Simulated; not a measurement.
AgI:
```cif
data_AgI
_chemical_formula_sum 'Ag1 I1'
_space_group_name_H-M_alt 'P 1'
_space_group_IT_number 1
_cell_length_a 4.23220
_cell_length_b 4.23220
_cell_length_c 4.23220
_cell_angle_alpha 60.000
_cell_angle_beta 60.000
_cell_angle_gamma 60.000
loop_
_space_group_symop_operation_xyz
  'x, y, z'
loop_
_atom_site_label
_atom_site_type_symbol
_atom_site_fract_x
_atom_site_fract_y
_atom_site_fract_z
_atom_site_occupancy
Ag1 Ag 0.00000 0.00000 0.00000 1
I1 I 0.50000 0.50000 0.50000 1
```

Relaxed with PBEsol.

**Question.** Decompose the optical modes at the zone centre into irreducible representations, and say which are infrared and Raman allowed.

**Answer.** Point group m-3m: Γ_opt = T1u. Infrared: T1u. Raman: none.

**Question.** Assign frequencies (DFPT, the unnamed program at the PBEsol level (PAW); without the LO–TO term).

**Answer.** T1u 67 cm⁻¹.

Space group Fm-3m (rock salt). This is a known high-pressure phase of the composition, computed here at zero pressure and temperature. Symmetry was held in the PBEsol relaxation; phonons on a q-mesh show weakly imaginary modes. No spin polarisation was allowed. Scalar-relativistic: spin–orbit coupling is off unless named, which matters more the heavier the elements.

Potentials: the later of the program's two PAW sets.
